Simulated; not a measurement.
In PBE (plane waves, PAW), Sb$_{2}$Os in the orthorhombic phase (Pnnm; Sb on 4g, Os on 2a) relaxes to a = 6.014 Å, b = 6.764 Å, c = 3.254 Å. Os has 6 nearest neighbours from 2.66 Å (octahedral). Against the elements it lies at 1.0 kJ/mol of atoms, with no fitted shifts.

The Kohn–Sham gap is 0.35 eV (indirect).

The first step of the workflow began from a Materials Project structure, measured or hypothetical; the Crystallography Open Database files this formula in space group No. 58, but the cells were not matched. Its standing as an ambient phase is unchecked. Symmetry was held in the PBE relaxation; its stability against distortions is not shown here. No spin polarisation was allowed. The references are the lowest solids computed at this level, not always the standard phases. Scalar-relativistic: spin–orbit coupling is off unless named, which matters more the heavier the elements.

Potentials: the later of the program's two PAW sets.
